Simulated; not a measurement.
Input:

Input:
```yaml
crystal:
  lattice:
    - [4.4524749114, 0.0, 0.0]
    - [0.0, 4.4524749114, 0.0]
    - [0.0, 0.0, 3.1832222083]
  atoms:
    - { symbol: Os, position: [0.0, 0.0, 0.0] }
    - { symbol: Os, position: [0.5, 0.5, 0.5] }
    - { symbol: O, position: [0.3089566881, 0.3089566881, 0.0] }
    - { symbol: O, position: [0.1910433119, 0.8089566881, 0.5] }
    - { symbol: O, position: [0.6910433119, 0.6910433119, 0.0] }
    - { symbol: O, position: [0.8089566881, 0.1910433119, 0.5] }
kpoints:
  mp_grid: { grid: [9, 9, 13] }
basis: { xc_grid: 2 }
hamiltonian:
  xc: pbesol
  pseudopotentials: { kind: paw }
scf:
  occupations: { method: gaussian, width: 0.05 }
relax:
  f_tol: 0.002
  max_steps: 60
  cell: { stress_tol: 0.03 }
output: { eigenvalues: true }
```

Output (shortened):

```
Pseudopotential: Os, paw, valence charge 16
Pseudopotential: O, paw, valence charge 6
Functional definition: PBEsol
Crystal: 6 atoms, lattice volume = 63.106 Å³
Basis set: ecut = 420 eV, 1243 PW (Γ), exchange–correlation on 60×60×48 points (8 copies of the dense FFT grid, shifted against one another)
Bands: 34, of which v1, the nominal top of the filled ones, is band 28 counted from 1 (27 counted from 0)
Symmetry: 16 space group operations
Space group: P42/mnm (ITA 136), of the structure as read, at distance tolerance 4.0e-5 Å
k-points: 105 of 1053
SCF iter   1: F=—  HF=-24741.196372 eV  |F-HF|=—  |Δ(HF+E_count)|=         —  Δρ=2.33e-2  dr2=2.50e-1  ethr=1.77e-3  ⟨swp⟩=5.8  Hψ=13536  notcnv=0  defer=15
preconditioner: auto → LDOS
SCF iter   2: F=—  HF=-24741.145956 eV  |F-HF|=—  |Δ(HF+E_count)|=   5.04e-2  Δρ=9.42e-3  dr2=2.51e-2  ethr=4.47e-4  ⟨swp⟩=2.0  Hψ=6799  notcnv=0  defer=149
SCF iter   3: F=—  HF=-24741.137330 eV  |F-HF|=—  |Δ(HF+E_count)|=   8.63e-3  Δρ=1.92e-3  dr2=1.75e-3  ethr=4.47e-5  ⟨swp⟩=2.0  Hψ=5996  notcnv=0  defer=149
SCF iter   4: F=—  HF=-24741.136948 eV  |F-HF|=—  |Δ(HF+E_count)|=   3.82e-4  Δρ=3.59e-4  dr2=7.82e-5  ethr=3.13e-6  ⟨swp⟩=2.0  Hψ=4760  notcnv=0  defer=149
SCF iter   5: F=—  HF=-24741.136921 eV  |F-HF|=—  |Δ(HF+E_count)|=   2.69e-5  Δρ=4.94e-5  dr2=8.61e-7  ethr=1.40e-7  ⟨swp⟩=2.0  Hψ=5141  notcnv=0  defer=149
SCF iter   6: F=-24741.136921 eV  HF=-24741.136921 eV  |F-HF|=3.96e-8  |Δ(HF+E_count)|=   4.92e-8  Δρ=1.39e-5  dr2=7.12e-8  ethr=1.79e-10  ⟨swp⟩=9.5  Hψ=14823  notcnv=0
SCF 1 converged in 6 iterations: F = -24741.136921 eV  dr2 = 7.12e-8
relax step   1: F+E_penalty+E_count = -24741.13692086 eV  Δ(F+E_penalty+E_count) = +0.000e0 eV  max|allowed force component| = 1.830e-2 eV/Å  Δτ_max = 0.0000 Å  P = -0.022 GPa  Ω = 63.106 Å³  (6 SCF iters, dr2 threshold 1.00e-7 eV, accepted)
Crystal: 6 atoms, lattice volume = 63.113 Å³
iter 1 solved again at ethr=3.37e-8 eV; its pass at ethr=3.10e-3 eV (dr2=1.89e-5 eV) is discarded
SCF iter   1: F=—  HF=-24741.136979 eV  |F-HF|=—  |Δ(HF+E_count)|=         —  Δρ=3.24e-4  dr2=2.85e-5  ethr=3.37e-8  ⟨swp⟩=3.0  Hψ=15512  notcnv=0
preconditioner: auto → LDOS
SCF iter   2: F=—  HF=-24741.136964 eV  |F-HF|=—  |Δ(HF+E_count)|=   1.53e-5  Δρ=1.88e-4  dr2=1.37e-5  ethr=3.37e-8  ⟨swp⟩=2.0  Hψ=6521  notcnv=0
SCF iter   3: F=—  HF=-24741.136958 eV  |F-HF|=—  |Δ(HF+E_count)|=   5.03e-6  Δρ=2.45e-5  dr2=1.96e-7  ethr=2.44e-8  ⟨swp⟩=3.0  Hψ=6547  notcnv=0
SCF iter   4: F=-24741.136958 eV  HF=-24741.136958 eV  |F-HF|=1.32e-9  |Δ(HF+E_count)|=   2.73e-8  Δρ=3.16e-6  dr2=4.36e-9  ethr=6.72e-11  ⟨swp⟩=4.8  Hψ=11997  notcnv=0
SCF 2 converged in 4 iterations: F = -24741.136958 eV  dr2 = 4.36e-9
relax step   2: F+E_penalty+E_count = -24741.13695846 eV  Δ(F+E_penalty+E_count) = -3.760e-5 eV  max|allowed force component| = 4.077e-3 eV/Å  Δτ_max = 0.0013 Å  P = +0.017 GPa  Ω = 63.113 Å³  energy of the carried Pulay correction = -3.609e-5 eV  (4 SCF …
Crystal: 6 atoms, lattice volume = 63.113 Å³
iter 1 solved again at ethr=1.13e-9 eV; its pass at ethr=3.10e-3 eV (dr2=6.32e-7 eV) is discarded
SCF iter   1: F=—  HF=-24741.136984 eV  |F-HF|=—  |Δ(HF+E_count)|=         —  Δρ=6.58e-5  dr2=1.13e-6  ethr=1.13e-9  ⟨swp⟩=3.0  Hψ=16681  notcnv=0
preconditioner: auto → LDOS
SCF iter   2: F=—  HF=-24741.136970 eV  |F-HF|=—  |Δ(HF+E_count)|=   1.39e-5  Δρ=2.33e-5  dr2=2.93e-7  ethr=1.13e-9  ⟨swp⟩=2.0  Hψ=6339  notcnv=0
SCF iter   3: F=-24741.136970 eV  HF=-24741.136970 eV  |F-HF|=1.06e-8  |Δ(HF+E_count)|=   1.11e-7  Δρ=6.11e-6  dr2=1.55e-8  ethr=8.36e-11  ⟨swp⟩=3.1  Hψ=14955  notcnv=0
SCF 3 converged in 3 iterations: F = -24741.136970 eV  dr2 = 1.55e-8
relax step   3: F+E_penalty+E_count = -24741.13697028 eV  Δ(F+E_penalty+E_count) = -1.181e-5 eV  max|allowed force component| = 3.224e-4 eV/Å  Δτ_max = 0.0000 Å  P = -0.005 GPa  Ω = 63.113 Å³  energy of the carried Pulay correction = -3.365e-5 eV  (3 SCF …
Crystal: 6 atoms, lattice volume = 63.113 Å³
iter 1 solved again at ethr=6.97e-8 eV; its pass at ethr=3.10e-3 eV (dr2=3.90e-5 eV) is discarded
SCF iter   1: F=—  HF=-24741.137043 eV  |F-HF|=—  |Δ(HF+E_count)|=         —  Δρ=8.52e-6  dr2=1.88e-8  ethr=6.97e-8  ⟨swp⟩=3.2  Hψ=22813  notcnv=0
preconditioner: auto → LDOS
SCF iter   2: F=—  HF=-24741.137029 eV  |F-HF|=—  |Δ(HF+E_count)|=   1.35e-5  Δρ=5.42e-6  dr2=1.24e-8  ethr=3.35e-11  ⟨swp⟩=3.0  Hψ=7088  notcnv=0
SCF iter   3: F=—  HF=-24741.137029 eV  |F-HF|=—  |Δ(HF+E_count)|=   4.66e-9  Δρ=1.22e-6  dr2=2.85e-10  ethr=2.22e-11  ⟨swp⟩=2.3  Hψ=5652  notcnv=0
SCF iter   4: F=-24741.137029 eV  HF=-24741.137029 eV  |F-HF|=3.64e-12  |Δ(HF+E_count)|=  5.46e-11  Δρ=2.21e-7  dr2=1.41e-11  ethr=1.00e-12  ⟨swp⟩=4.4  Hψ=17530  notcnv=0
SCF 4 converged in 4 iterations: F = -24741.137029 eV  dr2 = 1.41e-11
relax step   4: F+E_penalty+E_count = -24741.13702908 eV  Δ(F+E_penalty+E_count) = -5.880e-5 eV  max|allowed force component| = 3.292e-4 eV/Å  Δτ_max = 0.0000 Å  P = -0.004 GPa  Ω = 63.113 Å³  stress off target by 2.42e-2 GPa  SCF on the basis re-selected at …
basis re-selected at this cell: Δ(F+E_penalty+E_count) = -5.880e-5 eV, ΔP = +0.001 GPa vs the last step
the relaxation is at rest under the 16 symmetry operations that the run kept from its start: a minimum is not shown …
SCF converged after 4 iterations
Stability not checked: this state was not tested for a lower state beside it, because too few of the mixer's solves of this state at the end of the SCF gave a …
Free energy (F): -24741.137029 eV
Harris-Foulkes:  -24741.137029 eV  (|F-HF|=3.64e-12)
Internal energy: -24741.132716 eV  (E = F + TS)
E sigma→0 (E₀):  -24741.134872 eV
Entropy (-TS):   -0.004314 eV (-0.719 meV/atom)
Fermi energy:    14.660041 eV
--- Per-component energies (eV) ---
  E_band       = -393.294605
  E_kinetic    = 1822.047114
  E_local      = -3717.999620  (includes V_loc(G=0)·N_el)
  E_nonlocal   = 197.316076
  E_hartree    = 1403.058236
  E_xc         = -816.110147
  E_vxc        = -934.016783  (∫ρ·V_xc dr)
  E_paw        = -18369.451128  (= ΣΔE_a)
  E_vpaw       = -566.767850  (= ΣTr[D̂ρ^β])
  E_aug_tail   = 0.009847  (compensation charges beyond the density's cutoff)
  E_ewald      = -5260.640110
  E_core_change = 0.637018  (= ΣΔE_core)
  E_smearing   = -0.004314  (= −TS)
  E_closure    = 0.000000  (closes the sum)
  Σ components = -24741.137029   (vs F -24741.137029, Δ=0.00e0)
  [band-id]    e_kinetic+e_local+e_nonlocal+2·e_hartree+e_vxc+e_vpaw+e_augmentation_tail = -393.294744   (vs E_band -393.294605, Δ=-1.40e-4)
--- Forces (eV/Å), atoms counted from 1 ---
  atom   1  Os     0.00000000     0.00000000     0.00000000
  atom   2  Os     0.00000000     0.00000000     0.00000000
  atom   3  O     -0.00032921    -0.00032921     0.00000000
  atom   4  O      0.00032921    -0.00032921     0.00000000
  atom   5  O      0.00032921     0.00032921     0.00000000
  atom   6  O     -0.00032921     0.00032921     0.00000000
  max |Σ_I F_I| component: 1.04e-17 eV/Å
--- Stress (GPa, compression-positive) ---
        0.006324       0.000000       0.000000
        0.000000       0.006324       0.000000
        0.000000       0.000000      -0.024249
  P = ⅓ Tr σ = -0.0039 GPa (-0.039 kbar)
--- Band table (eV; the first three rows and the last of 105) ---
  k-point 0: bands = ["-72.0781", "-72.0750", "-31.8276", "-31.8276", "-31.4469", "-31.4184", "-31.3233", "-31.3233", "-6.7358", "-5.5220", "-4.2656", "-4.2656", "4.7982", "5.0929", "6.5330", "6.8113", "6.8113", "9.3506", "9.6499", "9.6499", "10.9240", …
  k-point 1: bands = ["-72.0779", "-72.0748", "-31.8268", "-31.8268", "-31.4557", "-31.4281", "-31.3220", "-31.3220", "-6.6746", "-5.4861", "-4.3029", "-4.3029", "4.8808", "5.1537", "6.5954", "6.8500", "6.8500", "9.1385", "9.7071", "9.7071", "10.6130", …
  k-point 2: bands = ["-72.0771", "-72.0743", "-31.8248", "-31.8248", "-31.4801", "-31.4551", "-31.3184", "-31.3184", "-6.4996", "-5.3893", "-4.4046", "-4.4046", "5.1215", "5.3264", "6.7810", "6.9591", "6.9591", "8.6175", "9.8571", "9.8571", "9.9397", …
  k-point 104: bands = ["-72.0726", "-72.0725", "-31.8166", "-31.8161", "-31.5901", "-31.5894", "-31.3019", "-31.3018", "-5.1776", "-5.1079", "-4.9837", "-4.9131", "6.2574", "6.3660", "6.6307", "6.6542", "7.3718", "7.5546", "9.2276", "9.2610", "10.2635", …
--- Relaxed structure (3 steps of the walk, 3 accepted, 1 SCFs on fresh bases) ---
  F+E_penalty+E_count = -24741.13702908 eV   max|allowed force component| = 3.292e-4 eV/Å   (the final SCF, on the basis selected at the relaxed cell)
  cell:  # Å, volume = 63.1126 Å³
    - [4.453950395979936, 0.0, 0.0]
    - [0.0, 4.453950395979936, 0.0]
    - [0.0, 0.0, 3.1814508027003363]
  atoms:
    - { symbol: Os, position: [0.0, 0.0, 0.0] }
    - { symbol: Os, position: [0.5, 0.5, 0.49999999999999994] }
    - { symbol: O, position: [0.30875388170263746, 0.30875388170263746, 0.0] }
    - { symbol: O, position: [0.19124611829736246, 0.8087538817026376, 0.49999999999999994] }
    - { symbol: O, position: [0.6912461182973625, 0.6912461182973625, 0.0] }
    - { symbol: O, position: [0.8087538817026376, 0.19124611829736246, 0.49999999999999994] }
```

Cost: roughly 30 core-seconds on shared cores.

Space group P4_2/mnm (rutile). The workflow started from an entry of the Crystallography Open Database (COD). Whether it is the stable phase at ambient conditions was not checked. The cell was relaxed with PBEsol under the symmetry of its start; its stability against distortions is not shown here. The run is not spin-polarised. Spin–orbit coupling is left out wherever it is not named.

Potentials: the later of the program's two PAW sets.

The program is a plane-wave DFT code.
